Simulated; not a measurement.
Q: Write an input for a single-point calculation of AcRe with PBEsol (scalar-relativistic), a cutoff of 600 eV (density cutoff 5 times that), a Γ-centred 8×8×8 mesh and Gaussian smearing of 0.05 eV, without spin polarisation. Forces, stress and eigenvalues are wanted. The structure:
```
CELL_PARAMETERS angstrom
0.0000000000 3.9503636903 3.9503636903
3.9503636903 0.0000000000 3.9503636903
3.9503636903 3.9503636903 0.0000000000
ATOMIC_POSITIONS crystal
Ac 0.7500000000 0.7500000000 0.7500000000
Ac 0.5000000000 0.5000000000 0.5000000000
Re 0.0000000000 0.0000000000 0.0000000000
Re 0.2500000000 0.2500000000 0.2500000000
```

A: 
```yaml
crystal:
  lattice:
    - [0.0, 3.9503636903, 3.9503636903]
    - [3.9503636903, 0.0, 3.9503636903]
    - [3.9503636903, 3.9503636903, 0.0]
  atoms:
    - { symbol: Ac, position: [0.75, 0.75, 0.75] }
    - { symbol: Ac, position: [0.5, 0.5, 0.5] }
    - { symbol: Re, position: [0.0, 0.0, 0.0] }
    - { symbol: Re, position: [0.25, 0.25, 0.25] }
basis:
  ecutwfc: 600
  ecutrho_ratio: 5
kpoints:
  mp_grid: { grid: [8, 8, 8] }
hamiltonian:
  xc: pbesol
scf:
  occupations: { method: gaussian, width: 0.05 }
output:
  forces: true
  stress: true
  eigenvalues: true
```

Run as written, it has 72 valence electrons, 4111 plane waves at Γ, 48 symmetry operations and 29 irreducible k-points; it took 9 SCF iterations in all. 

This is a trial structure made by placing the elements on a prototype's sites, so it needn't be the stable form.

Cost: the PBEsol single point behind this (4 atoms in its input) took 7.8 s (wall time) on 4 threads (processor not recorded). The program was a development build.
